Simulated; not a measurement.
**Data sheet: NaYS2 (DFT)**

NaYS₂:
```yaml
crystal:
  lattice:
    - [1.99231, 1.15026, 6.68178]
    - [-1.99231, 1.15026, 6.68178]
    - [0.00000, -2.30053, 6.68178]
  atoms:
    - { symbol: Y, position: [0.50000, 0.50000, 0.50000] }
    - { symbol: Na, position: [0.00000, 0.00000, 0.00000] }
    - { symbol: S, position: [0.24213, 0.24213, 0.24213] }
    - { symbol: S, position: [0.75787, 0.75787, 0.75787] }
```

Space group R-3m (No. 166); conventional cell a = 3.985 Å, b = 3.985 Å, c = 20.045 Å, α = 90.00°, β = 90.00°, γ = 120.00°.

Method: DFT-PBE with PAW potentials. Structure relaxed to zero pressure with the same functional. Other levels are named where they apply.

**Cell and energy**

```yaml
volume_per_atom: 22.97 Å³
density: 3.18 g/cm³
Formation energy from the elements (no fitted shifts): -1.88 eV/atom
```

**Electronic structure**

```yaml
band_gap: 2.32 eV (indirect)
valence_band_maximum: at Γ
conduction_band_minimum: at F (3 equivalent valleys)
smallest_direct_gap_on_the_standard_path: 3.11 eV
electron_effective_mass: 0.35, 0.53, 2.0 mₑ (principal values)
Hole effective mass, band 1 of 2 at the edge: 0.99 along x, 3.5 along z (mₑ)
Hole effective mass, band 2 of 2 at the edge: 0.25 along x, 3.5 along z (mₑ)
```

**Mechanics**

```yaml
Bulk modulus (Birch–Murnaghan fit): 44.4 GPa
Pressure derivative B′: 4.6
```

The measured cell (COD 2019542, doi:10.1107/S2053229614009607; 302 K, pressure taken as ambient) has 22.49 Å³ per atom; the computed volume differs by 2.1 %, which includes thermal expansion and zero-point motion.

The workflow started from an entry of the Crystallography Open Database (COD, 302 K). Its standing as an ambient phase is unchecked. The PBE relaxation kept the symmetry of its start; whether a distortion lowers the energy is not shown. No spin polarisation was allowed. The references are the lowest solids computed at this level, not always the standard phases. Scalar-relativistic: spin–orbit coupling is off unless named, which matters more the heavier the elements.

Potentials: the later of the program's two PAW sets.
